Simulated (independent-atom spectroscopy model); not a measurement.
Data sheet for LiSiNO from an independent-atom model

Density 2.773 g/cm³ (from a DFT-relaxed cell); formula mass 65.0 g/mol; mass fractions Li 10.7 %, Si 43.2 %, N 21.5 %, O 24.6 %.

**Electron-excited X-ray lines.** Line intensities are computed for a thin foil, without absorption or detector efficiency. Only a fixed set of main lines is modelled (Kα, Kβ; from Sc Lℓ, Lη, Lα, Lβ1-4,6,15, Lγ1-3; from Gd Mα and Mβ, which are rough), and Siegbahn partners within 80 eV are merged at their weighted mean. Lines under 0.5 % are left out.

Conditions: 200 keV beam, spectrum up to 40 keV.

```tsv
energy (keV)	assignment	relative intensity
0.392	N Kα1,2	51.8
0.525	O Kα1,2	59.7
1.740	Si Kα1,2	100.0
1.836	Si Kβ1,3	2.8
```

**Photoelectron survey.** Simulated without chemical shifts from Dirac-Slater cross sections, dipole angular factors and TPP-2M paths; analyser transmission is flat. The TPP-2M gap parameter is set to 0, which shortens the paths if the solid is an insulator. At this photon energy non-dipole terms are ignored and TPP-2M is extrapolated. Listed are full shells bound by more than 14 eV, with kinetic energy above 150 eV and area above 1 % of the strongest (a doublet is listed only if both partners pass the cuts on binding and kinetic energy, and then whole if its stronger partner passes 1 %); Auger lines and the 2s levels of N, O and F are left out, and shallow levels are bands in real solids.

Conditions: photon energy 2984.3 eV, 45° between source and analyser.

```csv
binding energy (eV),assignment,relative intensity
99.2,Si 2p3/2,4.2
99.8,Si 2p1/2,2.1
149.7,Si 2s,11.8
401.6,N 1s,14.4
532.0,O 1s,23.5
1839.0,Si 1s,100.0
```

**X-ray optical constants.** With n = 1 − δ + iβ, δ and β are computed by summing Henke factors over the formula unit; they are rough near edges. The attenuation length counts photoabsorption alone, and no critical angle is given where β exceeds 0.3 δ.

| hν (eV) | δ | β | attenuation length (μm) | critical angle (°) |
| --- | --- | --- | --- | --- |
| 79.7 | 4.004e-02 | 2.291e-02 | 0.0540 | – |
| 91.84 | 2.970e-02 | 1.610e-02 | 0.0667 | – |
| 364 | 3.496e-03 | 8.189e-04 | 0.331 | 4.79 |
| 392.4 | 2.898e-03 | 6.327e-04 | 0.397 | 4.36 |
| 524.9 | 1.695e-03 | 4.176e-04 | 0.450 | 3.34 |
| 1486.7 | 2.470e-04 | 1.606e-05 | 4.13 | 1.27 |
| 2293.2 | 1.072e-04 | 1.241e-05 | 3.47 | 0.839 |
| 2984.3 | 6.475e-05 | 4.731e-06 | 6.99 | 0.652 |
| 3620 | 4.413e-05 | 2.291e-06 | 11.9 | 0.538 |
| 8480 | 7.956e-06 | 8.386e-08 | 139 | 0.229 |
| 17479.3 | 1.860e-06 | 4.615e-09 | 1220 | 0.111 |

The total electron density is 0.822 per Å³.

**X-ray fluorescence.** Calculated with the Sherman equation for a thick sample under monochromatic light: primary fluorescence only, ideal detector. Only a fixed set of main lines is modelled (Kα, Kβ; from Sc Lℓ, Lη, Lα, Lβ1-4,6,15, Lγ1-3; from Gd Mα and Mβ, which are rough), and Siegbahn partners within 80 eV are merged at their weighted mean. Lines under 1 keV or 0.3 % are left out.

Conditions: 15 keV photons, incidence 90°, take-off 30° from the surface.

| energy (keV) | assignment | relative intensity | depth (μm) |
| --- | --- | --- | --- |
| 1.740 | Si Kα1,2 | 100.0 | 3.2 |
| 1.836 | Si Kβ1,3 | 3.2 | 3.7 |

The depth is the 1/e sampling depth of each line in this geometry.
